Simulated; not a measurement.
B in space group Pm-3m (No. 221; B on 6f) at seven volumes, plane-wave PAW r²SCAN, atoms relaxed at each in a fixed cubic cell. One row is withheld.

| V (Å³/atom) | P (GPa) |
|---|---|
| 10.806 | 14.47 |
| 11.162 | 8.98 |
| 11.518 | ? |
| 11.874 | -0.01 |
| 12.230 | -3.68 |
| 12.587 | -6.89 |
| 12.943 | -9.70 |

### Question
Fit the shown pressures and predict the withheld one.

### Answer
Third-order Birch–Murnaghan: P = (3/2)B₀(x^(7/2) − x^(5/2))[1 + (3/4)(B′ − 4)(x − 1)] with x = (V₀/V)^(2/3). Least squares on the six rows gives V₀ = 11.873 Å³/atom, B₀ = 130.7 GPa, B′ = 3.47. At V = 11.518, x = 1.0204 and P = 4.18 GPa. The run itself gave 4.19 GPa.

The start of the workflow was typed in or built on a structure type; neither database checked (COD, Materials Project) lists it. It is not the phase usual at ambient conditions (space group No. 166). The cell was relaxed with r²SCAN under the symmetry of its start; its stability against distortions is not shown here.

Potentials: the later of the program's two PAW sets.
